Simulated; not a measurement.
Input file for the program:

Input:
```yaml
crystal:
  lattice:
    - [3.9095267563, 2.1493807436, 0.0]
    - [-3.9095267563, 2.1493807436, 0.0]
    - [-0.1741330148, 0.0, 5.3717334835]
  atoms:
    - { symbol: Te, position: [0.2573245124, 0.2573245124, 0.5] }
    - { symbol: Se, position: [0.7570807425, 0.9855947452, 0.8377596744] }
    - { symbol: Se, position: [0.9855947452, 0.7570807425, 0.1622403256] }
kpoints:
  mp_grid: { grid: [7, 7, 5] }
  band_path:
    path:
      - [[0.0, 0.0, 0.0], [0.3256439968, 0.3256439968, 0.0]]  # Γ-C
      - [[-0.3256439968, 0.6743560032, 0.0], [-0.5, 0.5, 0.0], [0.0, 0.0, 0.0], [-0.5, 0.5, 0.5], [-0.3220784616, 0.6779215384, 0.5]]  # C_2-Y_2-Γ-M_2-D
      - [[0.3220784616, 0.3220784616, 0.5], [0.0, 0.0, 0.5], [0.0, 0.0, 0.0]]  # D_2-A-Γ
      - [[0.0, 0.5, 0.5], [0.0, 0.0, 0.0], [0.0, 0.5, 0.0]]  # L_2-Γ-V_2
      - [VBM, CBM]
    npoints: 12
basis: { xc_grid: 2 }
hamiltonian:
  xc: pbe
  pseudopotentials: { paw: { folder: ./paw }, kind: paw }
scf:
  n_extra_bands: 8
  convergence: { dr2_threshold: 0.0000000001 }
  occupations: { method: fixed }
checkpoint: { write: static.run }
output:
  forces: true
  stress: true
  eigenvalues: true
  cutoff_correction: 700 eV
  dos:
    e_range: [-15.0, 12.0]
    de: 0.05
    nscf_kmesh: { grid: [11, 11, 8] }
    projected: { site_lists: { cell: [Se, Te] } }
```

Output (shortened):

```
Pseudopotential: Te, paw, valence charge 16
Pseudopotential: Se, paw, valence charge 16
Functional definition: PBE
Crystal: 3 atoms, lattice volume = 90.278 Å³
Basis set: ecut = 420 eV, 1767 PW (Γ), exchange–correlation on 60×60×72 points (8 copies of the dense FFT grid, shifted against one another)
Bands: 32, of which v1, the nominal top of the filled ones, is band 24 counted from 1 (23 counted from 0)
Symmetry: 2 space group operations
Space group: C2 (ITA 5), of the structure as read, at distance tolerance 4.5e-5 Å
k-points: 72 of 245 (time reversal used)
SCF iter   1: F=—  HF=-17918.781582 eV  |F-HF|=—  |Δ(HF+E_count)|=         —  Δρ=3.36e-2  dr2=2.09e0  ethr=3.10e-3  ⟨swp⟩=5.7  Hψ=8578  notcnv=0  defer=427
preconditioner: auto → Resta (q_TF=auto, 2.456 Å⁻¹)
SCF iter   2: F=—  HF=-17918.282211 eV  |F-HF|=—  |Δ(HF+E_count)|=   4.99e-1  Δρ=1.44e-2  dr2=1.21e-1  ethr=3.10e-3  ⟨swp⟩=3.0  Hψ=3265  notcnv=0  defer=424
SCF iter   3: F=—  HF=-17918.262435 eV  |F-HF|=—  |Δ(HF+E_count)|=   1.98e-2  Δρ=6.93e-3  dr2=2.79e-2  ethr=2.53e-4  ⟨swp⟩=3.0  Hψ=3959  notcnv=0  defer=431
SCF iter   4: F=—  HF=-17918.261847 eV  |F-HF|=—  |Δ(HF+E_count)|=   5.88e-4  Δρ=1.03e-3  dr2=9.24e-4  ethr=5.82e-5  ⟨swp⟩=2.6  Hψ=2924  notcnv=0  defer=432
SCF iter   5: F=—  HF=-17918.261965 eV  |F-HF|=—  |Δ(HF+E_count)|=   1.19e-4  Δρ=3.94e-4  dr2=1.08e-4  ethr=1.92e-6  ⟨swp⟩=2.0  Hψ=3959  notcnv=0  defer=431
SCF iter   6: F=—  HF=-17918.262084 eV  |F-HF|=—  |Δ(HF+E_count)|=   1.19e-4  Δρ=9.08e-5  dr2=9.42e-6  ethr=2.25e-7  ⟨swp⟩=3.0  Hψ=3817  notcnv=0  defer=430
SCF iter   7: F=—  HF=-17918.262086 eV  |F-HF|=—  |Δ(HF+E_count)|=   1.62e-6  Δρ=2.99e-5  dr2=9.35e-7  ethr=1.96e-8  ⟨swp⟩=2.0  Hψ=3095  notcnv=0  defer=421
SCF iter   8: F=—  HF=-17918.262091 eV  |F-HF|=—  |Δ(HF+E_count)|=   5.18e-6  Δρ=6.37e-6  dr2=5.81e-8  ethr=1.95e-9  ⟨swp⟩=2.0  Hψ=2961  notcnv=0  defer=408
SCF iter  10: F=-17918.262091 eV  HF=-17918.262091 eV  |F-HF|=6.91e-11  |Δ(HF+E_count)|=   3.62e-9  Δρ=2.76e-7  dr2=9.81e-11  ethr=1.00e-12  ⟨swp⟩=14.2  Hψ=17397  notcnv=0
SCF 1 converged in 10 iterations: F = -17918.262091 eV  dr2 = 9.81e-11
NSCF: frozen V_eff on 68 k-points
NSCF: frozen V_eff on 68 k-points
NSCF: frozen V_eff on 68 k-points
NSCF: frozen V_eff on 68 k-points
NSCF: frozen V_eff on 33 k-points
NSCF: frozen V_eff on 38 k-points
NSCF: frozen V_eff on 43 k-points
NSCF: frozen V_eff on 25 k-points
NSCF: frozen V_eff on 30 k-points
NSCF: frozen V_eff on 28 k-points
NSCF: frozen V_eff on 24 k-points
NSCF: frozen V_eff on 15 k-points
NSCF: frozen V_eff on 12 k-points
NSCF: frozen V_eff on 10 k-points
NSCF: frozen V_eff on 2 k-points
NSCF: frozen V_eff on 125 k-points
NSCF: frozen V_eff on 270 k-points
SCF converged after 10 iterations
Free energy (F): -17918.262091 eV
Harris-Foulkes:  -17918.262091 eV  (|F-HF|=6.91e-11)
Internal energy: -17918.262091 eV  (E = F + TS)
E sigma→0 (E₀):  -17918.262091 eV
Estimated correction to a cutoff of 700 eV: -0.002289 eV
Fermi energy:    6.936949 eV
--- Per-component energies (eV) ---
  E_band       = -1101.169586
  E_kinetic    = 389.442055
  E_local      = -7278.668982  (includes V_loc(G=0)·N_el)
  E_nonlocal   = -642.920079
  E_hartree    = 3740.251828
  E_xc         = -291.236189
  E_vxc        = -280.550427  (∫ρ·V_xc dr)
  E_paw        = -8929.285021  (= ΣΔE_a)
  E_vpaw       = -768.974930  (= ΣTr[D̂ρ^β])
  E_aug_tail   = -0.000670  (compensation charges beyond the density's cutoff)
  E_ewald      = -4905.845033
  E_smearing   =  0.000000  (= −TS)
  E_closure    = 0.000000  (closes the sum)
  Σ components = -17918.262091   (vs F -17918.262091, Δ=0.00e0)
  [band-id]    e_kinetic+e_local+e_nonlocal+2·e_hartree+e_vxc+e_vpaw+e_augmentation_tail = -1101.169378   (vs E_band -1101.169586, Δ=2.08e-4)
--- Forces (eV/Å), atoms counted from 1 ---
  atom   1  Te     0.00000000    -0.00015045     0.00000000
  atom   2  Se    -0.00026921     0.00007517     0.00079001
  atom   3  Se     0.00026921     0.00007517    -0.00079001
  max |Σ_I F_I| component: 1.17e-7 eV/Å
--- Stress (GPa, compression-positive) ---
        0.001293       0.000000       0.000003
        0.000000       0.000135       0.000000
        0.000002       0.000000      -0.000179
  P = ⅓ Tr σ = 0.0004 GPa (0.004 kbar)
--- Band table (eV; the first three rows and the last of 72) ---
  k-point 0: bands = ["-41.1251", "-41.0992", "-41.0954", "-41.0781", "-40.9560", "-40.9524", "-40.8985", "-40.8974", "-40.8696", "-40.8623", "-30.2574", "-30.2551", "-30.0478", "-30.0174", "-29.9582", "-7.8370", "-4.7081", "-3.4038", "3.4605", "3.7543", …
  k-point 1: bands = ["-41.1251", "-41.0992", "-41.0954", "-41.0781", "-40.9560", "-40.9524", "-40.8985", "-40.8974", "-40.8696", "-40.8623", "-30.2574", "-30.2551", "-30.0478", "-30.0174", "-29.9582", "-7.6985", "-5.3435", "-2.7801", "3.1847", "3.7798", …
  k-point 2: bands = ["-41.1251", "-41.0992", "-41.0954", "-41.0781", "-40.9560", "-40.9524", "-40.8985", "-40.8974", "-40.8696", "-40.8623", "-30.2574", "-30.2551", "-30.0478", "-30.0174", "-29.9582", "-7.3572", "-6.1397", "-2.0949", "2.8152", "3.9762", …
  k-point 71: bands = ["-41.1249", "-41.0991", "-41.0954", "-41.0782", "-40.9560", "-40.9524", "-40.8988", "-40.8972", "-40.8704", "-40.8615", "-30.2573", "-30.2552", "-30.0475", "-30.0169", "-29.9583", "-7.2223", "-5.3456", "-3.1815", "1.9890", "2.5836", …
```

Cost: around 3 core-minutes (rough) on shared cores.

The workflow started from a Materials Project entry (that database holds measured and hypothetical structures alike); the Crystallography Open Database copy checked does not list it. Its standing as an ambient phase is unchecked. The cell was relaxed with PBE under the symmetry of its start; whether a distortion lowers the energy is not shown. A crystal of weakly bound chains computed without a dispersion correction: the cell and the soft elastic constants depend strongly on that. Spin–orbit coupling is left out wherever it is not named.

Potentials: the earlier of the program's two PAW sets.

The program is a plane-wave DFT code.
